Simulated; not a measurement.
Input, command and steps of a relaxation.

```yaml
crystal:
  lattice:
    - [3.1123258814, 0.0, 0.0]
    - [-1.5561629407, 2.6953532781, 0.0]
    - [0.0, 0.0, 2.7553065681]
  atoms:
    - { symbol: B, position: [0.3333333333, 0.6666666667, 0.5] }
    - { symbol: Ir, position: [0.0, 0.0, 0.0] }
basis:
  ecutwfc: 420
kpoints:
  mp_grid: { grid: [15, 15, 16] }
hamiltonian:
  xc: pbe
scf:
  occupations: { method: gaussian, width: 0.1 }
output:
  forces: true
  stress: true
  eigenvalues: true
relax:
  adjacent_minimum: "off"
  f_tol: 0.01
  max_steps: 30
  cell: { stress_tol: 0.1, fix: [volume] }
```

```bash
dft run input.yaml --threads 1 --pin off --max-ram 2560MiB --backend cpu --events-out ev --progress --plain --runs-dir out
```

The calculation used DFT PBE, scalar-relativistic, plane waves, PAW.

The volume is held at 1.06 times that of the relaxed cell.

Of 4 frames 3 are shown, positions in Å and forces in eV/Å; the SCF threshold varies from step to step. Steps run on the plane waves of an earlier cell, with a Pulay correction in the pressure. The basis is chosen afresh for the last frame, the zero of the energies, and at times for earlier ones too; energy and pressure step there, also at an unchanged geometry. The mark taken_back stands on steps that the optimiser undid.

```xyz
2
Lattice="3.1123 0.0000 0.0000 -1.5562 2.6954 0.0000 0.0000 0.0000 2.7553" Properties=species:S:1:pos:R:3:forces:R:3 pbc="T T T" step=1 free_energy_over_end_meV_per_atom=0.38 pressure_GPa=-15.63
B     0.0000    1.7969    1.3777    0.0000    0.0000    0.0000
Ir    0.0000    0.0000    0.0000    0.0000    0.0000    0.0000
2
Lattice="3.1270 0.0000 0.0000 -1.5635 2.7081 0.0000 0.0000 0.0000 2.7294" Properties=species:S:1:pos:R:3:forces:R:3 pbc="T T T" step=2 free_energy_over_end_meV_per_atom=0.66 pressure_GPa=-14.76 taken_back
B     0.0000    1.8054    1.3647    0.0000    0.0000    0.0000
Ir    0.0000    0.0000    0.0000    0.0000    0.0000    0.0000
2
Lattice="3.1186 0.0000 0.0000 -1.5593 2.7008 0.0000 0.0000 0.0000 2.7443" Properties=species:S:1:pos:R:3:forces:R:3 pbc="T T T" step=4 free_energy_over_end_meV_per_atom=0.00 pressure_GPa=-15.27
B     0.0000    1.8005    1.3721    0.0000    0.0000    0.0000
Ir    0.0000    0.0000    0.0000    0.0000    0.0000    0.0000
```

Time: 36 s on 1 thread of Arm Neoverse V1, on a shared host, peak memory 0.38 GiB.

Spin–orbit coupling is left out, which can shift energies with elements as heavy as these.